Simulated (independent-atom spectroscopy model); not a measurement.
## La₂Zr₂O₇: photoelectron survey

Material: La₂Zr₂O₇, density 6.023 g/cm³ (from a DFT-relaxed cell). Simulated survey. Each area is atoms × Dirac-Hartree-Slater cross section × dipole angular factor (unpolarised light) × TPP-2M mean free path, with flat transmission and tabulated elemental binding energies, so there are no chemical shifts. The TPP-2M gap parameter is set to 0, which shortens the paths if the solid is an insulator. At this photon energy non-dipole terms are ignored and TPP-2M is extrapolated. Listed are full shells bound by more than 14 eV, with kinetic energy above 150 eV and area above 1 % of the strongest (a doublet is listed only if both partners pass the cuts on binding and kinetic energy, and then whole if its stronger partner passes 1 %); Auger lines and the 2s levels of N, O and F are left out, and shallow levels are bands in real solids.

Conditions: photon energy 2984.3 eV, 90° between source and analyser.

| binding energy (eV) | assignment | relative intensity |
| --- | --- | --- |
| 16.8 | La 5p3/2 | 3.9 |
| 19.3 | La 5p1/2 | 2.1 |
| 27.1 | Zr 4p3/2 | 4.7 |
| 28.5 | Zr 4p1/2 | 2.5 |
| 34.3 | La 5s | 2.4 |
| 50.6 | Zr 4s | 3.5 |
| 102.5 | La 4d5/2 | 17.9 |
| 105.3 | La 4d3/2 | 12.8 |
| 178.8 | Zr 3d5/2 | 11.5 |
| 181.1 | Zr 3d3/2 | 8.0 |
| 196.0 | La 4p3/2 | 24.1 |
| 205.8 | La 4p1/2 | 12.5 |
| 274.7 | La 4s | 11.6 |
| 329.8 | Zr 3p3/2 | 32.5 |
| 343.5 | Zr 3p1/2 | 17.2 |
| 430.3 | Zr 3s | 19.1 |
| 532.0 | O 1s | 43.4 |
| 836.0 | La 3d5/2 | 87.3 |
| 853.0 | La 3d3/2 | 61.9 |
| 1128.0 | La 3p3/2 | 82.3 |
| 1209.0 | La 3p1/2 | 40.6 |
| 1362.0 | La 3s | 30.4 |
| 2223.0 | Zr 2p3/2 | 100.0 |
| 2307.0 | Zr 2p1/2 | 48.5 |
| 2532.0 | Zr 2s | 25.7 |

Q: How do the shares of the listed intensity compare with the atomic fractions?

A: La: 55.2 % of the intensity, 18.2 % of the atoms; Zr: 38.7 % of the intensity, 18.2 % of the atoms; O: 6.1 % of the intensity, 63.6 % of the atoms. Subshell cross sections and mean free paths differ from peak to peak.
